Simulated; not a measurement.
W2NO2:
```yaml
crystal:
  lattice:
    - [2.79968, 0.00000, 0.00000]
    - [-1.39984, 2.42459, 0.00000]
    - [0.00000, 0.00000, 37.00000]
  atoms:
    - { symbol: O, position: [0.33333, 0.66667, 0.42545] }
    - { symbol: W, position: [0.66667, 0.33333, 0.45981] }
    - { symbol: N, position: [0.00000, 0.00000, 0.50547] }
    - { symbol: W, position: [0.33333, 0.66667, 0.54141] }
    - { symbol: O, position: [0.00000, 0.00000, 0.57455] }
```
The layer is periodic in x and y and isolated along z.

Relaxed with r²SCAN+D4. Special points in fractions of this cell's reciprocal vectors: Γ (0.000, 0.000, 0.000); M (0.500, 0.000, 0.000); K (0.333, 0.333, 0.000).

Q: List the band energies nearest the Fermi level at these points for plane-wave PAW r²SCAN+D4.

A: In eV from the Fermi level; about four levels below and three above (degenerate sets whole), none deeper than 8.9 eV; points with the same levels are listed once.

```
k                    below                above
-  -----------------------  -------------------
Γ  -1.41 -0.42 -0.06 -0.06  1.42 1.42 2.45 2.45
M  -4.59 -3.89 -2.55 -1.89       2.11 3.00 3.15
K  -4.80 -2.06 -0.17 -0.16       1.31 2.04 3.74
```

Space group P3m1 (M2XT2 MXene (mixed sites)-type). The layer was typed in or built on a layer type; whether it exists free-standing was not checked. Symmetry was held in the r²SCAN+D4 relaxation; its stability against distortions is not shown here. The workflow began spin-polarised and lost its moments. No Hubbard U is applied. Scalar-relativistic: spin–orbit coupling is off unless named, which matters more the heavier the elements.

Potentials: the later of the program's two PAW sets.
